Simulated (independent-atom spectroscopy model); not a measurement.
Calculated thin-foil intensities (RBEB ionisation, xraylib yields and rates) for an ideal detector. Only a fixed set of main lines is modelled (Kα, Kβ; from Sc Lℓ, Lη, Lα, Lβ1-4,6,15, Lγ1-3; from Gd Mα and Mβ, which are rough), and Siegbahn partners within 80 eV are merged at their weighted mean. Lines under 0.5 % are left out. Conditions: 300 keV beam, spectrum up to 20 keV.

Task: Every element of the compound shows at least one peak. Which elements are present, and in what ratio?

```
energy (keV)  relative intensity
       0.677               100.0
       1.254                66.6
```

In this model the signal per atom, relative to the largest, is 0.751 for the peak at 0.677, 1.00 for the peak at 1.254.

Result: MgF₂. Assignments: 0.677 F Kα1,2, 1.254 Mg Kα1,2. Intensity over signal per atom gives F 100.0/0.751 ≈ 130, Mg 66.6/1.00 ≈ 67, in the ratio 2 : 1.
